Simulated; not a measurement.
**Notes on SrB₂Ir₂**

```
Ir B Sr
1.0
     0.06192    3.73648    0.07394
     3.94942    0.06192    0.02630
     1.96754    1.79202   -5.57584
Ir B Sr
2 2 1
Direct
  0.67352 0.16349 0.52024
  0.25089 0.72328 0.48555
  0.42359 0.31365 0.26140
  0.69871 0.64258 0.72730
  0.94576 0.98010 0.99174
```

Method: PBE, no spin polarisation; PAW, plane waves to 420 eV, 5×5×3 (shifted by 0.5, 0, 0 steps) mesh, gaussian occupations (width 0.1299 eV), atoms fixed.

Forces: The largest is on Ir1: 4.06 eV/Å, components (2.86, 2.87, 0.14). It makes 116° with the line to a nearest neighbour, B3 at 1.99 Å.
Charges: Bader charges in e: Sr +1.37, B -0.21 to -0.15, Ir -0.59 to -0.41. In the mean Sr gives up most and Ir takes most.
Formation energy: 0.07 eV an atom against the elements' usual phases (free molecules for gases, crystals otherwise, with no correction for O₂ or N₂), so at this geometry it isn't bound against them. Relaxing would lower it.
At the Fermi level: It is a metal, with about 2.8 states/eV a cell as the mean within 0.25 eV of the Fermi level, mostly Ir d (54 %) and B p (27 %).
Stress: The pressure is -3.4 GPa (compression positive), so with the atoms held at these fractions the cell would first shrink; the forces are large, so a full relaxation may end otherwise. The principal stresses -11.4, -2.1, 3.3 GPa differ, so its shape would change too.

Origin: a cell with some sites substituted, so it need not be a known compound. Caveats: the k mesh is coarse if the cell is a metal; atoms or cell far from equilibrium.

Cost: the run behind this (5 atoms in its input) took 53 s of wall time on 2 threads (processor not recorded). The program was a development build.
